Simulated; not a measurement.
Si:
```yaml
crystal:
  lattice:
    - [-3.30153, 3.30153, 3.30153]
    - [3.30153, -3.30153, 3.30153]
    - [3.30153, 3.30153, -3.30153]
  atoms:
    - { symbol: Si, position: [0.20430, 0.20430, 0.20430] }
    - { symbol: Si, position: [0.50000, 0.00000, 0.29570] }
    - { symbol: Si, position: [0.29570, 0.50000, 0.00000] }
    - { symbol: Si, position: [0.00000, 0.29570, 0.50000] }
    - { symbol: Si, position: [0.79570, 0.79570, 0.79570] }
    - { symbol: Si, position: [0.50000, 0.00000, 0.70430] }
    - { symbol: Si, position: [0.70430, 0.50000, 0.00000] }
    - { symbol: Si, position: [0.00000, 0.70430, 0.50000] }
```

Relaxed with PBEsol.

### Question
List the phonon frequencies at the special points (DFPT on a 2×2×2 q-mesh, Fourier-interpolated; the unnamed program at the PBEsol level (PAW)).

### Answer
In cm⁻¹.

```json
[
 {"q": "Γ", "frequencies": "0 0 0 149 149 149 150 150 150 152 369 369 369 378 399 399 399 413 413 413 455 455 456 456"},
 {"q": "H", "frequencies": "63 126 126 126 133 133 175 175 285 285 285 304 304 304 410 421 421 421 465 465 465 471 471 471"},
 {"q": "N", "frequencies": "81 81 115 115 130 130 148 148 239 239 300 300 387 387 394 394 421 421 440 440 463 463 469 469"},
 {"q": "P", "frequencies": "102 102 102 102 141 141 141 141 267 267 267 267 403 403 403 403 422 422 422 422 469 469 469 469"}
]
```

Space group Ia-3. The workflow started from an entry of the Crystallography Open Database (COD), which files this formula under 3 space groups. It is not the phase usual at ambient conditions (space group No. 227). The cell was relaxed with PBEsol under the symmetry of its start; its stability against distortions is not shown here. As this level gives no gap, phonon frequencies hold no LO–TO term and depend on the k-mesh and smearing (Fermi–Dirac, 0.1 eV here).

Potentials: the earlier of the program's two PAW sets. The files were generated under PBE; for other functionals the program regenerates the frozen cores, and for LDA and PBEsol the local potential too.
